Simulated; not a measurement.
ZnBiF₅: Bi-209 nuclear quadrupole resonance

Cell: a computed structure from the Materials Project (it need not be an observed phase), atoms as given.

```cif
data_structure
_symmetry_space_group_name_H-M 'P 1'
_symmetry_Int_Tables_number 1
_cell_length_a 5.8134
_cell_length_b 5.8156
_cell_length_c 8.3715
_cell_angle_alpha 100.184
_cell_angle_beta 108.037
_cell_angle_gamma 107.432
_cell_volume 245.16
loop_
_atom_site_label
_atom_site_type_symbol
_atom_site_fract_x
_atom_site_fract_y
_atom_site_fract_z
_atom_site_occupancy
Zn1 Zn 0.25629 0.50356 0.74924 1
Zn2 Zn 0.74046 0.49038 0.24794 1
Bi3 Bi 0.99987 0.99741 0.99762 1
Bi4 Bi 0.49581 0.99638 0.49729 1
F5 F 0.38843 0.13367 0.24427 1
F6 F 0.60581 0.85501 0.74760 1
F7 F 0.57587 0.67591 0.35663 1
F8 F 0.83376 0.22053 0.14725 1
F9 F 0.77677 0.66834 0.06577 1
F10 F 0.09765 0.70624 0.43342 1
F11 F 0.23665 0.33899 0.94044 1
F12 F 0.89699 0.28942 0.56625 1
F13 F 0.17216 0.77882 0.85206 1
F14 F 0.42728 0.31873 0.64518 1
```

Atoms are numbered from 1 in the order listed; like atoms form one site, named after its first atom.

The numbers come from a DFT calculation (r2SCAN, plane waves and PAW (field gradients read without the response of the frozen cores, which leaves them typically 4 to 6 % off), scalar-relativistic, 500 eV cutoff, Γ-centred 4×4×3 k-points, Fermi–Dirac smearing 0.02 eV).

Bi-209: I = 9/2, Q = -516.0 mb (year-2017 value). Static lattice, zero field.

Task: At which frequencies do the Bi-209 NQR lines lie?

Result: For I = 9/2 and η = 0 the lines are |C_Q|/24 times 1, 2, 3 and 4; η shifts the lowest up most. At large η the states mix, and weaker lines appear at sums of the main ones; lines under 5 % of the strongest are left out.

```
site  atoms  V_zz (10²¹ V/m²)  C_Q (MHz)     η        line frequencies (MHz)
 Bi3      3             13.79       -172  0.70  14.5, 19.4, 20.3, 27.5, 33.9
 Bi4      4             14.04       -175  0.87  16.5, 18.8, 24.2, 27.3, 35.3
```

The largest force is 0.4 eV/Å, so the atoms aren't at the calculated equilibrium and relaxing them would move these values. Spin–orbit coupling is left out, which by the program's warning shifts gradients at and beside Bi by some per cent, and by up to a factor of two. Newer work puts Q(²⁰⁹Bi) near −420 mb, which would lower these couplings by about a fifth.

Hardware: 1 thread of AMD EPYC 9R14 (Zen 4) (x86_64; 16 cores open to the job, memory cap 3.0 GiB, no GPU), a shared host with a load of 0.2 a core. Wall time 65 s, CPU time 65 s, peak memory 1.2 GiB.
